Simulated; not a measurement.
A starting guess for GaP:

```xyz
2
Lattice="0.0000 2.6988 2.6988 2.6988 0.0000 2.6988 2.6988 2.6988 0.0000" Properties=species:S:1:pos:R:3 pbc="T T T"
P      4.0483     4.0483     4.0483
Ga     0.0000     0.0000     0.0000
```

Problem. What pressure does DFT-PBEsol with PAW potentials find here?

Solution. 2.0 GPa.

Problem. Cell and atoms are relaxed under the start's symmetry. What changes?

Solution. The volume grows by 2.3 % and the energy changes by -3 meV/atom; space group F-43m. Structure at the end of this first relaxation, on an 8×8×8 k-mesh:
```xyz
2
Lattice="0.0000 2.7189 2.7189 2.7189 0.0000 2.7189 2.7189 2.7189 0.0000" Properties=species:S:1:pos:R:3 pbc="T T T"
P      4.0784     4.0784     4.0784
Ga     0.0000     0.0000     0.0000
```

The PBEsol relaxation kept the symmetry of its start. Scalar-relativistic: spin–orbit coupling is off unless named, which matters more the heavier the elements.

Potentials: the later of the program's two PAW sets.
